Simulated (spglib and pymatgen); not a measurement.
Space group I-4 (No. 82); a = b = 5.5897 Å, c = 10.1721 Å, α = β = γ = 90.00°

| atom | site | symmetry | x | y | z |
|---|---|---|---|---|---|
| Al | 2c | -4.. | 0.0000 | 0.5000 | 0.2500 |
| Al | 2b | -4.. | 0.0000 | 0.0000 | 0.5000 |
| Cd | 2a | -4.. | 0.0000 | 0.0000 | 0.0000 |
| S | 8g | 1 | 0.2646 | 0.2798 | 0.1342 |

The cell is strained by +3 % along [010]; perpendicular directions and fractional coordinates are kept.

What space group results, and how do the sites split?

Monoclinic, point group 2 (order 2, from 4), Pearson symbol mS14. (No energy is implied.) Sites in one of the equivalent settings:

Space group C2 (No. 5); a = 8.024 Å, b = 10.172 Å, c = 5.590 Å, α = γ = 90.00°, β = 134.15°

```tsv
atom	site	symmetry	x	y	z
Al	2b	2	0.5000	0.7500	0.5000
Al	2a	2	0.0000	0.5000	0.0000
Cd	2a	2	0.0000	0.0000	0.0000
S	4c	1	0.2647	0.1342	0.5445
S	4c	1	0.2798	0.8658	0.0152
```

Structure: Materials Project mp-5928, relaxed with DFT. (spglib and pymatgen; tolerance 0.01 Å.)
